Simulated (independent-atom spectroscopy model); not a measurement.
Simulated characterisation of TiBr₂

Density 4.659 g/cm³ (from a cell in the Crystallography Open Database); formula mass 208 g/mol; mass fractions Ti 23.1 %, Br 76.9 %.

**Photoelectron survey.** Peak areas are calculated for a homogeneous solid (computed cross sections, dipole angular factors, TPP-2M paths, tabulated binding energies of the elements, no chemical shifts). The TPP-2M gap parameter is set to 0, which shortens the paths if the solid is an insulator. Listed are full shells bound by more than 14 eV, with kinetic energy above 150 eV and area above 1 % of the strongest (a doublet is listed only if both partners pass the cuts on binding and kinetic energy, and then whole if its stronger partner passes 1 %); Auger lines and the 2s levels of N, O and F are left out, and shallow levels are bands in real solids.

Conditions: photon energy 1253.6 eV, 90° between source and analyser.

```tsv
binding energy (eV)	assignment	relative intensity
27.0	Br 4s	6.3
32.6	Ti 3p	14.2
58.7	Ti 3s	8.1
69.0	Br 3d5/2	60.3
70.0	Br 3d3/2	41.5
182.0	Br 3p3/2	100.0
189.0	Br 3p1/2	51.0
257.0	Br 3s	44.3
453.8	Ti 2p3/2	67.4
460.2	Ti 2p1/2	34.4
560.9	Ti 2s	36.3
```

**Photon attenuation.** Mixture-rule values, computed from tabulated elemental coefficients (Elam et al. 2002): photoabsorption, coherent and incoherent scattering.

```csv
hν (keV),μ/ρ (cm²/g),half-value layer (mm),photo (%),coherent (%),incoherent (%)
6.16,233.1,0.00638,98.9,1.1,0.0
19.2,49.27,0.0302,98.3,1.5,0.2
40,6.588,0.226,94.4,3.7,1.9
59.54,2.209,0.674,88.6,5.7,5.7
80,1.015,1.47,80.3,7.5,12.3
100,0.5906,2.52,70.7,8.7,20.6
101,0.5772,2.58,70.2,8.7,21.1
140.5,0.2927,5.08,51.3,9.4,39.2
200,0.1717,8.66,30.4,8.3,61.3
661.7,0.07141,20.8,2.8,1.9,95.3
```

**X-ray optical constants.** Calculated from Henke scattering factors for independent atoms, n = 1 − δ + iβ; rough below about 100 eV and near edges. The attenuation length counts photoabsorption alone, and no critical angle is given where β exceeds 0.3 δ.

```csv
hν (eV),δ,β,attenuation length (μm),critical angle (°)
156,7.698e-03,1.050e-02,0.0602,–
382,3.431e-03,1.939e-03,0.133,–
397,3.199e-03,1.749e-03,0.142,–
524.9,2.131e-03,1.168e-03,0.161,–
692,1.395e-03,5.186e-04,0.275,–
1486.7,2.537e-04,3.953e-05,1.68,1.29
1740,2.204e-04,9.539e-05,0.594,–
2293.2,1.546e-04,4.189e-05,1.03,1.01
2984.3,9.486e-05,1.629e-05,2.03,0.789
12398.4,5.332e-06,1.269e-07,62.7,0.187
```

The total electron density is 1.24 per Å³.

**Electron-excited X-ray lines.** Line intensities are computed for a thin foil, without absorption or detector efficiency. Only a fixed set of main lines is modelled (Kα, Kβ; from Sc Lℓ, Lη, Lα, Lβ1-4,6,15, Lγ1-3; from Gd Mα and Mβ, which are rough), and Siegbahn partners within 80 eV are merged at their weighted mean. Lines under 0.5 % are left out.

Conditions: 200 keV beam, spectrum up to 40 keV.

Peaks as energy (keV) (assignment, relative intensity): 0.395 (Ti Lℓ, 4.5), 0.401 (Ti Lη, 1.6), 0.452 (Ti Lα1,2, 11.0), 0.458 (Ti Lβ1, 4.1), 0.529 (Ti Lβ3,4, 1.5), 1.293 (Br Lℓ, 4.3), 1.339 (Br Lη, 1.6), 1.481 (Br Lα1,2, 100.0), 1.523 (Br Lβ6, 0.50), 1.526 (Br Lβ1, 43.0), 1.598 (Br Lβ3,4, 5.8), 4.509 (Ti Kα1,2, 50.0), 4.932 (Ti Kβ1,3, 6.5), 11.908 (Br Kα1,2, 70.2), 13.290 (Br Kβ1,3, 10.7), 13.469 (Br Kβ2, 0.81).
